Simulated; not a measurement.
HfO2 in space group P4_2/nmc (No. 137; Hf on 2a, O on 4d) at seven volumes, DFT-HSE06 with PAW potentials, shape and atoms relaxed at each. One row is withheld.

| V (Å³/atom) | P (GPa) | gap on the k-mesh (eV) |
|---|---|---|
| 10.059 | 23.81 | 6.12 |
| 10.391 | 14.31 | 6.19 |
| 10.723 | 6.45 | 6.26 |
| 11.054 | 0.04 | 6.33 |
| 11.386 | -5.15 | 6.34 |
| 11.718 | -9.24 | 6.36 |
| 12.049 | ? | ? |

Question: Fit the shown pressures and predict the withheld one.

Answer: P = (3/2)B₀(x^(7/2) − x^(5/2))[1 + (3/4)(B′ − 4)(x − 1)] with x = (V₀/V)^(2/3). Least squares on the six rows gives V₀ = 11.059 Å³/atom, B₀ = 190 GPa, B′ = 5.91. At V = 12.049, x = 0.9444 and P = -12.63 GPa. The run itself gave -12.38 GPa.

Question: Do the same for the gap.

Answer: A parabola in y = ln(V/V₀) gives E_g = 6.31 + (1.3)y + (-8)y² eV; at y = 0.0857 that is 6.36 eV. The run gave 6.39 eV.

This is a known high-temperature phase of the composition, computed here at zero temperature, under the pressures in the table. Symmetry was held in the HSE06 relaxation; whether a distortion lowers the energy is not shown. The run is not spin-polarised. Scalar-relativistic: spin–orbit coupling is off unless named, which matters more the heavier the elements.

Potentials: the earlier of the program's two PAW sets. The files were generated under PBE; for other functionals the program regenerates the frozen cores, and for LDA and PBEsol the local potential too.
